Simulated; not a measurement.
**Sb: stiffness from a series of strains**

```xyz
2
Lattice="2.1506 1.2416 3.7440 -2.1506 1.2416 3.7440 0.0000 -2.4833 3.7440" Properties=species:S:1:pos:R:3 pbc="T T T"
Sb    0.0000    0.0000    2.6242
Sb    0.0000    0.0000    8.6078
```

Atom numbers follow the list: Sb1, Sb2.

The structure is an experimental refinement, used without relaxation.

Spin–orbit coupling is left out, though it moves levels of the heavy atoms by tenths of an eV or more.

Level of theory: DFT, PBEsol, all-electron LAPW, scalar-relativistic.

The runs use a Γ-centred 9×9×9 k mesh, Fermi–Dirac smearing of 0.05 eV, basis error target 0.5 meV/atom, no spin polarisation.

The strain is applied along the Cartesian axes of the cell as listed (γ is the engineering shear, twice εxy = εyz = εzx). Fractional coordinates are held (clamped ions).

σ is the change of stress from the unstrained cell, whose pressure is 0.43 GPa (positive in compression); in σ tension is positive, so slopes are stress–strain coefficients at that pressure. In a metal the k mesh adds noise.

Only quantities that a quadratic follows smoothly over the whole series are listed; rougher ones are left out.

```csv
γ,σxy (GPa),σyz (GPa)
-0.0300,-0.25,-1.84
-0.0200,-0.17,-1.23
-0.0100,-0.08,-0.61
0.0000,0.00,0.00
0.0100,0.07,0.60
0.0300,0.22,1.71
```

Q: Fit the series and read off the stiffness at zero strain.

A: Least-squares fits y = p0 + p1 x + p2 x² to the rows give σxy (GPa): p1 = 7.84, p2 = -14; σyz (GPa): p1 = 59.4, p2 = -74.

Q: One run, at γ = 0.0200, is withheld. Predict its row.

A: The fits give 0.15, 1.16; the run gave 0.15, 1.17.

Run times: 7 timed runs behind this (inputs of 2 atoms) took 38 s to 2.5 min of wall time each (median 2.4 min), on one thread of Arm Neoverse V1 or Arm Neoverse V2. Launch command: `dft run input.yaml --threads 1 --pin off --max-ram 3072MiB --backend cpu --events-out ev --progress --plain --runs-dir out`. The hosts were shared with other jobs. The program was a development build.
